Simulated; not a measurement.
# Property card for Nb6Co16Si7

Nb$_{6}$Co$_{16}$Si$_{7}$:
```yaml
crystal:
  lattice:
    - [0.00000, 5.54543, 5.54543]
    - [5.54543, 0.00000, 5.54543]
    - [5.54543, 5.54543, 0.00000]
  atoms:
    - { symbol: Nb, position: [0.20428, 0.79572, 0.20428] }
    - { symbol: Nb, position: [0.79572, 0.20428, 0.79572] }
    - { symbol: Nb, position: [0.20428, 0.79572, 0.79572] }
    - { symbol: Nb, position: [0.79572, 0.20428, 0.20428] }
    - { symbol: Nb, position: [0.20428, 0.20428, 0.79572] }
    - { symbol: Nb, position: [0.79572, 0.79572, 0.20428] }
    - { symbol: Co, position: [0.16691, 0.16691, 0.16691] }
    - { symbol: Co, position: [0.83309, 0.83309, 0.83309] }
    - { symbol: Co, position: [0.50074, 0.83309, 0.83309] }
    - { symbol: Co, position: [0.49926, 0.16691, 0.16691] }
    - { symbol: Co, position: [0.16691, 0.16691, 0.49926] }
    - { symbol: Co, position: [0.83309, 0.83309, 0.50074] }
    - { symbol: Co, position: [0.83309, 0.50074, 0.83309] }
    - { symbol: Co, position: [0.16691, 0.49926, 0.16691] }
    - { symbol: Co, position: [0.38131, 0.38131, 0.38131] }
    - { symbol: Co, position: [0.61869, 0.61869, 0.61869] }
    - { symbol: Co, position: [0.14392, 0.61869, 0.61869] }
    - { symbol: Co, position: [0.85608, 0.38131, 0.38131] }
    - { symbol: Co, position: [0.38131, 0.38131, 0.85608] }
    - { symbol: Co, position: [0.61869, 0.61869, 0.14392] }
    - { symbol: Co, position: [0.61869, 0.14392, 0.61869] }
    - { symbol: Co, position: [0.38131, 0.85608, 0.38131] }
    - { symbol: Si, position: [0.50000, 0.50000, 0.50000] }
    - { symbol: Si, position: [0.00000, 0.50000, 0.00000] }
    - { symbol: Si, position: [0.50000, 0.00000, 0.00000] }
    - { symbol: Si, position: [0.50000, 0.00000, 0.50000] }
    - { symbol: Si, position: [0.00000, 0.50000, 0.50000] }
    - { symbol: Si, position: [0.00000, 0.00000, 0.50000] }
    - { symbol: Si, position: [0.50000, 0.50000, 0.00000] }
```

Space group Fm-3m (No. 225); conventional cell a = b = c = 11.091 Å, α = β = γ = 90.00°.

Method: plane-wave PAW r²SCAN. The cell and atoms are relaxed at this level. Other levels are named where they apply.

Cell and energy:

```json
{
  "volume_per_atom": "11.76 Å³",
  "density": "8.26 g/cm³",
  "Formation energy from the elements (no fitted shifts)": "-0.44 eV/atom"
}
```

Electronic structure:

```json
{
 "electronic_character": "metallic (no gap)",
 "Density of states at the Fermi level": "0.84 states/eV per atom (mean over ±0.08 eV)"
}
```

The first step of the workflow began from a Materials Project structure, measured or hypothetical; the Crystallography Open Database copy checked does not list it. Whether it is the stable phase at ambient conditions was not checked. The r²SCAN relaxation kept the symmetry of its start; whether a distortion lowers the energy is not shown. No spin polarisation was allowed. The references are the lowest solids computed at this level, not always the standard phases. Scalar-relativistic: spin–orbit coupling is off unless named, which matters more the heavier the elements.

Potentials: the later of the program's two PAW sets.
